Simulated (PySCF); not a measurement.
A molecule has these computed properties:

| Property | Result |
|---|---|
| dipole moment (B3LYP/def2-TZVP, PySCF; gas phase, geometry B3LYP-D3(BJ)/def2-SVP) | 2.94 D |
| orbital gap (PBE/def2-TZVP, PySCF; gas phase, geometry B3LYP-D3(BJ)/def2-SVP) | 5.80 eV |
| highest occupied level (PBE/def2-TZVP, PySCF; gas phase, geometry B3LYP-D3(BJ)/def2-SVP) | -6.41 eV |
| mean static polarisability (B3LYP/def2-TZVP, PySCF; gas phase, geometry B3LYP-D3(BJ)/def2-SVP) | 59.1 bohr³ |
| orbital gap (B3LYP/def2-TZVP, PySCF; gas phase, geometry B3LYP-D3(BJ)/def2-SVP) | 7.82 eV |
| mean static polarisability (PBE/def2-TZVP, PySCF; gas phase, geometry B3LYP-D3(BJ)/def2-SVP) | 60.6 bohr³ |
| highest occupied level (B3LYP/def2-TZVP, PySCF; gas phase, geometry B3LYP-D3(BJ)/def2-SVP) | -7.55 eV |
| dipole moment (PBE/def2-TZVP, PySCF; gas phase, geometry B3LYP-D3(BJ)/def2-SVP) | 2.81 D |

Problem. Which substance is it?
(A) C4H6ClF (SMILES C[C@]1(F)C[C@H]1Cl)
(B) C3H4ClF (SMILES C/C(Cl)=C\F)
(C) H3ClMoO3Si (SMILES [O]=[Mo](=[O])([Cl])[O][SiH3])
(D) CH11NOSi3 (SMILES O[Si@@H]([SiH3])CN[SiH3])

Solution. A, C4H6ClF (SMILES C[C@]1(F)C[C@H]1Cl). The others differ: CH11NOSi3 (SMILES O[Si@@H]([SiH3])CN[SiH3]) has orbital gap 4.04 eV (PBE/def2-TZVP, PySCF) and highest occupied level -5.40 eV (PBE/def2-TZVP, PySCF); H3ClMoO3Si (SMILES [O]=[Mo](=[O])([Cl])[O][SiH3]) has orbital gap 4.24 eV (PBE/def2-TZVP, PySCF; gas phase, geometry PBE0-D3(BJ)/def2-SVP) and highest occupied level -7.85 eV (PBE/def2-TZVP, PySCF; gas phase, geometry PBE0-D3(BJ)/def2-SVP); C3H4ClF (SMILES C/C(Cl)=C\F) has dipole moment 0.54 D (PBE/def2-TZVP, PySCF; gas phase, geometry PBE0-D3(BJ)/def2-SVP) and mean static polarisability 50.5 bohr³ (PBE/def2-TZVP, PySCF; gas phase, geometry PBE0-D3(BJ)/def2-SVP).
